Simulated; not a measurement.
### Question
Each is relaxed and computed with PBEsol (plane waves, PAW). Which is the only one with a gap?
A. Ga2BiAs, P-4m2 (Ga on 2g, Bi on 1a, As on 1c)
B. GaSb, C2/m (Ga on 2b, Sb on 2c)
C. GaN, P6_222 (Ga on 3d, N on 3c)
D. GaAs, CsCl type

### Answer
C, GaN, P6_222 (Ga on 3d, N on 3c). GaN: gap 1.47 eV; GaAs: metal; GaSb: metal; Ga2BiAs: metal. Constructed cells (a structure type filled with these elements, in neither database checked): GaAs, CsCl type; GaSb, C2/m (Ga on 2b, Sb on 2c). Typed or built starts, not in the databases checked: GaN, P6_222 (Ga on 3d, N on 3c). Not the usual ambient phase: GaN, P6_222 (Ga on 3d, N on 3c); GaAs, CsCl type; GaSb, C2/m (Ga on 2b, Sb on 2c). Standing as an ambient phase not checked: Ga2BiAs, P-4m2 (Ga on 2g, Bi on 1a, As on 1c). Unstable at this level: GaAs, CsCl type. All cells were relaxed under the symmetry of their starts (and spin orders); stability against distortions was not tested throughout. Spin–orbit coupling is left out wherever it is not named.

Potentials: the later of the program's two PAW sets.
